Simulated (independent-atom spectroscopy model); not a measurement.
# X-ray reflectivity of IrO₂ / SrTiO₃

Calculated: specular X-ray reflectivity by Parratt recursion with Névot-Croce roughness and Henke factors; no beam divergence or background; θ is the grazing angle of incidence, not 2θ. Photon energy 8047.8 eV; layers from the top.

```csv
layer,density (g/cm³),thickness (nm),roughness of its top (nm)
IrO₂,10.94,4.75,0.3
SrTiO₃,5.12,substrate,0.68
```

```tsv
θ (°)	log₁₀ R
0.1	-0.02
0.15	-0.03
0.2	-0.04
0.25	-0.06
0.3	-0.10
0.35	-0.34
0.4	-0.52
0.45	-0.70
0.5	-0.87
0.55	-1.04
0.6	-1.23
0.65	-1.42
0.7	-1.63
0.75	-1.85
0.8	-2.09
0.85	-2.33
0.9	-2.59
0.95	-2.83
1	-3.01
1.05	-3.10
1.1	-3.11
1.15	-3.10
1.2	-3.09
1.25	-3.09
1.3	-3.11
1.35	-3.15
1.4	-3.20
1.45	-3.28
1.5	-3.36
1.55	-3.46
1.6	-3.57
1.65	-3.68
1.7	-3.80
1.75	-3.91
1.8	-4.01
1.85	-4.10
1.9	-4.17
1.95	-4.21
2	-4.25
2.05	-4.28
```

The reflectivity stays below one half from 0.35° on. Away from its ends the grid shows 1 minimum deeper than 0.02 in log₁₀ R, and log₁₀ R is -4.3 at 2.05°.
